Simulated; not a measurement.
TlI:
```xyz
2
Lattice="4.2454 0.0000 0.0000 0.0000 4.2454 0.0000 0.0000 0.0000 4.2454" Properties=species:S:1:pos:R:3 pbc="T T T"
Tl     0.0000     0.0000     0.0000
I      2.1227     2.1227     2.1227
```

Cartesian axes are those of the cell as given.

### Question
Give the high-frequency dielectric tensor and the Born effective charge tensors of the independent atoms from DFPT, DFT-r²SCAN+D4 with PAW potentials.

### Answer

ε∞:
```
6.17  0.00  0.00
0.00  6.17  0.00
0.00  0.00  6.17
```
Z* of atom 1 (Tl), rows: field, columns: displacement, in e:
```
2.17  0.00  0.00
0.00  2.17  0.00
0.00  0.00  2.17
```
Z* of atom 2 (I), rows: field, columns: displacement, in e:
```
-2.17   0.00   0.00
 0.00  -2.17   0.00
 0.00   0.00  -2.17
```

Static charges for comparison (Bader): Tl1 +0.62, I2 -0.62 e. Born charges measure polarisation by displacement and can exceed these by far.

Space group Pm-3m (CsCl type). The first step of the workflow began from a Materials Project structure, measured or hypothetical; the Crystallography Open Database files this formula in space group No. 221, but the cells were not matched. Its standing as an ambient phase is unchecked. Symmetry was held in the r²SCAN+D4 relaxation; phonons on a q-mesh show no instability. Spin–orbit coupling is left out wherever it is not named.

Potentials: the later of the program's two PAW sets.
